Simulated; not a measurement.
Relaxing AcAu2 (AlB2-type structure)

Computed with an electronic-structure code (plane waves, PAW, 600 eV cutoff): PBEsol, scalar-relativistic, no spin polarisation, Γ-centred 8×8×8 mesh, 0.05 eV Gaussian smearing; PAW files: the program's generated set soft_2.

The structure was built from a prototype; whether the compound forms in it isn't claimed.

The start:

```
Ac Au
1.0
     4.46372    0.00000    0.00000
    -2.23186    3.86570    0.00000
     0.00000    0.00000    4.83315
Ac Au
1 2
Direct
  0.00000 0.00000 0.00000
  0.33333 0.66667 0.50000
  0.66667 0.33333 0.50000
```

The first steps of the search for zero pressure:

```
run   level  k-mesh                                   kind  V (Å³/atom)  P (GPa)  gap on the mesh (eV)
  1  PBEsol   6×6×4                             fixed cell        27.80     -0.1                 metal
  2  PBEsol   6×6×4  shape and atoms relaxed, volume fixed        27.80     -6.1                 metal
```

(1) At which volume does PBEsol reach zero pressure?

Answer:

(1) 25.25 Å³/atom, about 9.2 % under the start.

The steps that followed:

```
run   level  k-mesh                                   kind  V (Å³/atom)  P (GPa)  E − E(final) (meV/atom)  gap on the mesh (eV)
  3  PBEsol   6×6×4  shape and atoms relaxed, volume fixed        26.68     -3.6                        –                 metal
  4  PBEsol   6×6×4  shape and atoms relaxed, volume fixed        25.41     -0.2                        –                 metal
  5  PBEsol   8×8×8  shape and atoms relaxed, volume fixed        25.41     -0.6                      0.3                 metal
  6  PBEsol   8×8×8  shape and atoms relaxed, volume fixed        25.31     -0.2                      0.1                 metal
  7  PBEsol   8×8×8  shape and atoms relaxed, volume fixed        25.25      0.0                      0.0                 metal
```

The cell is relaxed to zero pressure at this level.

The final structure (symmetry read at 0.01 Å). Symmetry: P6/mmm, No. 191, hexagonal system. Conventional cell: a = 4.755 Å, b = 4.755 Å, c = 3.868 Å, α = 90.00°, β = 90.00°, γ = 120.00°. Ac (site symmetry 6/mmm) is surrounded by 12 Au at 3.36 Å. Au (site symmetry -6m2) is surrounded by 3 Au at 2.75 Å. (Neighbours are counted to 15 % beyond the shortest distance.)

| atom | site | symmetry | x | y | z |
| --- | --- | --- | --- | --- | --- |
| Ac | 1a | 6/mmm | 0.0000 | 0.0000 | 0.0000 |
| Au | 2d | -6m2 | 0.3333 | 0.6667 | 0.5000 |

At the final geometry the gap, band path included, is zero (metallic). The equation of state gives B0 = 79 GPa and B0′ = 2.7. Against the elements' standard states, run alike and uncorrected, the formation energy is -0.80 eV/atom. The runs in the table took roughly 2 core-minutes.

**Reading the result.**

The calculation's cell holds 59 valence electrons, an odd number. Without magnetic order each band takes two, so one stays part-filled and the crystal must be a metal.

The equation of state has an unusual shape (B0′ outside 2.8 to 7.5), so B0 is less sure. Spin–orbit coupling, which matters for such heavy elements, is left out.
